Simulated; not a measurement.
Mg interstitial in Si

Level of theory: DFT LDA, scalar-relativistic, plane waves, PAW. (420 eV cutoff, 3×3×3 k-mesh, Gaussian smearing of 0.02 eV, collinear spin in charge +1 alone)

Host crystal, relaxed:

```cif
data_structure
_symmetry_space_group_name_H-M 'P 1'
_symmetry_Int_Tables_number 1
_cell_length_a 3.8198
_cell_length_b 3.8198
_cell_length_c 3.8198
_cell_angle_alpha 60.000
_cell_angle_beta 60.000
_cell_angle_gamma 60.000
_cell_volume 39.41
loop_
_atom_site_label
_atom_site_type_symbol
_atom_site_fract_x
_atom_site_fract_y
_atom_site_fract_z
_atom_site_occupancy
Si1 Si 0.75000 0.75000 0.75000 1
Si2 Si 0.50000 0.50000 0.50000 1
```

Supercell of 32 atoms, rows in host cell vectors: 1 1 1; 1 1 -3; -3 1 1. Atoms relax at the host's cell from a start displaced at random by 0.06 Å near the defect, so other minima may exist. The cell is small, so energies carry finite-size errors of tenths of an eV. The host's Kohn–Sham gap is 0.44 eV. Charged cells are corrected for image charges with the computed static dielectric tensor (mean 13.3) and aligned with the host's potential at far atoms (alignment terms reach 0.48 eV; the program doubts the alignment in some charges, where it is up to 0.48 eV). No band-filling term is added, and the Fermi level counts from the host's valence band top.

Starting moments were lost in some runs.

Defect: Mg interstitial at (0.000, 0.000, 0.000) of the host cell.

Does the neutral defect carry a moment, and how do its surroundings relax?

The neutral run had no spin polarisation, so a moment wasn't tested. The nearest neighbours before are 4 Si at 2.34 Å, 6 Si at 2.70 Å; after relaxation the atoms near the site are 4 Si at 2.49 Å, 6 Si at 2.73 Å; the largest move is 0.15 Å.

Charges +2, +1, 0 were computed. Which is stable where in the gap?

Among the charges computed the stable one is +2 at the valence band top, changing to +1 at 0.02 eV. In charge 0 the extra carrier would gain by moving to a band edge of the host, so it isn't bound in the gap. In charge +1, 0 the cell has partly filled bands: a level of the defect may be part filled, the carrier may sit in the host's bands, or levels may cross between the k points, so transitions that involve it are doubtful. Other sites of the defect weren't tried. Levels between neighbouring charges: (+2/+1) 0.02 eV, (+1/0) 0.49 eV.

Cost: 4 runs of about 36 core-minutes in all, on Intel Xeon Processor @ 2.70GHz (shared hosts).